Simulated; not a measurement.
CrSnS$_{3}$:
```
CELL_PARAMETERS angstrom
      6.27151     0.00000     0.00000
     -3.13576     5.43129     0.00000
      0.00000     0.00000    32.00000
ATOMIC_POSITIONS crystal
  Sn 0.00000 0.00000 0.54202
  Sn 0.00000 0.00000 0.45798
  Cr 0.33333 0.66667 0.50000
  S  0.39431 0.39431 0.45281
  S  0.00000 0.60569 0.45281
  S  0.60569 0.00000 0.45281
  Cr 0.66667 0.33333 0.50000
  S  0.60569 0.60569 0.54719
  S  0.00000 0.39431 0.54719
  S  0.39431 0.00000 0.54719
```
The run is spin-polarised; directions of the spins, atom by atom: 0 0 ↑ 0 0 0 ↑ 0 0 0.
Free-standing layer in the xy plane with vacuum along z and no interaction between images.

In-plane strain on the PBE-relaxed layer, atoms relaxed; PBE (plane waves, PAW). Strained cells keep their symmetry and size, so buckling under compression is not allowed; words on stability below refer to the unstrained layer.

```json
[
 {"strain x / y (%)": "-4 / -4", "ΔE (meV/atom)": "33.8", "tension xx (N/m)": "-4.28", "tension yy (N/m)": "-4.28", "thickness (Å)": "3.17"},
 {"strain x / y (%)": "-2 / -2", "ΔE (meV/atom)": "[?]", "tension xx (N/m)": "[?]", "tension yy (N/m)": "[?]", "thickness (Å)": "[?]"},
 {"strain x / y (%)": "-1 / 0", "ΔE (meV/atom)": "0.8", "tension xx (N/m)": "-0.72", "tension yy (N/m)": "-0.23", "thickness (Å)": "3.04"},
 {"strain x / y (%)": "0 / 0", "ΔE (meV/atom)": "0.0", "tension xx (N/m)": "0.00", "tension yy (N/m)": "0.00", "thickness (Å)": "3.02"},
 {"strain x / y (%)": "1 / 0", "ΔE (meV/atom)": "[?]", "tension xx (N/m)": "[?]", "tension yy (N/m)": "[?]", "thickness (Å)": "[?]"},
 {"strain x / y (%)": "2 / 2", "ΔE (meV/atom)": "7.6", "tension xx (N/m)": "1.71", "tension yy (N/m)": "1.71", "thickness (Å)": "2.95"},
 {"strain x / y (%)": "4 / 4", "ΔE (meV/atom)": "28.9", "tension xx (N/m)": "3.10", "tension yy (N/m)": "3.10", "thickness (Å)": "2.87"}
]
```

Task: Fill in the missing entries.

Result: 
- -2 / -2, ΔE (meV/atom): 8.2
- -2 / -2, tension xx (N/m): -2.00
- -2 / -2, tension yy (N/m): -2.00
- -2 / -2, thickness (Å): 3.09
- 1 / 0, ΔE (meV/atom): 0.7
- 1 / 0, tension xx (N/m): 0.70
- 1 / 0, tension yy (N/m): 0.21
- 1 / 0, thickness (Å): 3.00

Space group P-31m (CrSiTe3-type). The layer was typed in or built on a layer type; whether it exists free-standing was not checked. The PBE relaxation kept the symmetry of its start; its stability against distortions is not shown here. The final state is ferromagnetic, chosen from 4 collinear starts compared on coarse meshes (ties went to the first, and starts can fall back to one state), not a proven ground state. The orders were compared on the unstrained layer only; the strained layers are ferromagnetic too, and another order may lie lower there, above all under compression. No Hubbard U is applied. Scalar-relativistic: spin–orbit coupling is off unless named, which matters more the heavier the elements.

Potentials: the later of the program's two PAW sets.
